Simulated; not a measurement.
Relaxed CaTiO3 (cubic perovskite):

```yaml
crystal:
  lattice:
    - [7.68194, 0.00000, 0.00000]
    - [3.84097, 3.84097, 0.00000]
    - [0.00000, 0.00000, 3.84097]
  atoms:
    - { symbol: Ca, position: [0.00000, 0.00000, 0.00000] }
    - { symbol: Ca, position: [0.50000, 0.00000, 0.00000] }
    - { symbol: Ti, position: [0.00000, 0.50000, 0.50000] }
    - { symbol: Ti, position: [0.50000, 0.50000, 0.50000] }
    - { symbol: O, position: [0.75000, 0.50000, 0.50000] }
    - { symbol: O, position: [0.25000, 0.50000, 0.50000] }
    - { symbol: O, position: [0.00000, 0.50000, 0.00000] }
    - { symbol: O, position: [0.50000, 0.50000, 0.00000] }
    - { symbol: O, position: [0.25000, 0.00000, 0.50000] }
    - { symbol: O, position: [0.75000, 0.00000, 0.50000] }
```

The atoms are displaced by Q × the pattern below (from a DFPT mode at M = (0.5, 0.5, 0.0), largest move 1; Q in Å), at fixed cell. (q is in reciprocal vectors of the primitive cell; the cell shown is doubled to hold the pattern.)

```tsv
atom	x	y	z
O5	0.000	-1.000	0.000
O6	0.000	1.000	0.000
O9	1.000	0.000	0.000
O10	-1.000	0.000	0.000
```

Atoms not listed stay in place.

These are PBEsol (plane waves to 420 eV, PAW, scalar-relativistic) values and carry that method's errors. k mesh 9×9×9 (Γ-centred), Fermi-Dirac smearing 0.05 eV. The energy includes the smearing's −TS. CaTiO3 is run without spin polarisation. CaTiO3 was relaxed with its symmetry unable to fall. This is a high-temperature form of CaTiO3. The zero of ΔE is the undisplaced structure.

```json
[
 {"Q (Å)": "-0.660", "ΔE (meV/cell)": "309"},
 {"Q (Å)": "-0.550", "ΔE (meV/cell)": "withheld"},
 {"Q (Å)": "-0.440", "ΔE (meV/cell)": "-374"},
 {"Q (Å)": "-0.330", "ΔE (meV/cell)": "-327"},
 {"Q (Å)": "-0.220", "ΔE (meV/cell)": "-186"},
 {"Q (Å)": "-0.110", "ΔE (meV/cell)": "-53"},
 {"Q (Å)": "0.000", "ΔE (meV/cell)": "0"},
 {"Q (Å)": "0.110", "ΔE (meV/cell)": "-53"},
 {"Q (Å)": "0.220", "ΔE (meV/cell)": "-186"},
 {"Q (Å)": "0.330", "ΔE (meV/cell)": "-327"},
 {"Q (Å)": "0.440", "ΔE (meV/cell)": "-374"},
 {"Q (Å)": "0.550", "ΔE (meV/cell)": "withheld"},
 {"Q (Å)": "0.660", "ΔE (meV/cell)": "309"}
]
```

Question: Fit an even polynomial form (powers 2, 4, 6) to the given rows and predict ΔE at Q = 0.550.

Answer: Least squares on the 11 given rows: ΔE = (-4515)·Q² + (14430)·Q⁴ + (-5602)·Q⁶, in meV/cell with Q in Å; root-mean-square residual 0.6 meV/cell. At 0.550 the fit gives -200 meV/cell; the calculation gives -208 meV/cell, so the interpolation is off by 8 (+3.8 %). The quadratic term alone would give -1366 meV/cell: it is negative, as the undisplaced cell is unstable along this move.

(A displaced cell: forces are minus the slopes of the energy, force constants its curvatures, and phonons follow from these.)
